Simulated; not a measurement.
# How far is this Zn3CdS4 from the hull?

All numbers below come from an electronic-structure code, DFT PBE, scalar-relativistic, plane waves, PAW. All cells share a 420 eV cutoff and Γ-centred k meshes spaced at most about 0.3 Å⁻¹ (2π included). No spin polarisation.

The zero of energy is the elements' standard structures at the same level; no fitted shifts are applied.

Temperature and zero-point effects are left out. The reference form of S is held partly by dispersion forces, which this level lacks.

The competitors are the elements and 10 reference phases of this chemical system (from databases or known types, among them Cd2S, CdS, CdS2, Zn3Cd, Zn3CdS4, ZnCd3S4, ZnCdS2, ZnS), relaxed at the same level; other known phases may be missing.

The candidate was reached from: Zn and Cd ordered on zinc blende sites.

```cif
data_structure
_symmetry_space_group_name_H-M 'Pmm2'
_symmetry_Int_Tables_number 25
_cell_length_a 3.9175
_cell_length_b 7.8764
_cell_length_c 5.5736
_cell_angle_alpha 90.000
_cell_angle_beta 90.000
_cell_angle_gamma 90.000
_cell_volume 171.98
loop_
_atom_site_label
_atom_site_type_symbol
_atom_site_symmetry_multiplicity
_atom_site_Wyckoff_symbol
_atom_site_fract_x
_atom_site_fract_y
_atom_site_fract_z
_atom_site_occupancy
Zn1 Zn 2 h 0.50000 0.25954 0.49952 1
Zn2 Zn 1 b 0.00000 0.50000 0.99897 1
Cd1 Cd 1 a 0.00000 0.00000 0.99807 1
S1 S 1 c 0.50000 0.00000 0.28644 1
S2 S 2 g 0.00000 0.26506 0.73804 1
S3 S 1 d 0.50000 0.50000 0.24139 1
```

The lowest competing mixture at this composition:

```tsv
phase	space group	source	share of atoms	ΔE_f (eV/atom)
CdS	P6_3mc (No. 186)	COD	0.2500	-0.660
ZnS	F-43m (No. 216)	COD	0.7500	-0.822
```

**Question.** What are the hull's energy here, the candidate's formation energy and its margin?

**Answer.** The hull lies at -0.781 eV/atom, the weighted sum of the last column. The candidate has -0.770 eV/atom, which is 11 meV/atom above it (12 meV/atom from unrounded values). The candidate matches no cell in the subsets of the Crystallography Open Database and the Materials Project at hand. That margin is within the range where metastable phases are often made. Checks: phonons real on a 2×1×1 q mesh, imaginary between its points (to 15i cm⁻¹, which can come from the interpolation).
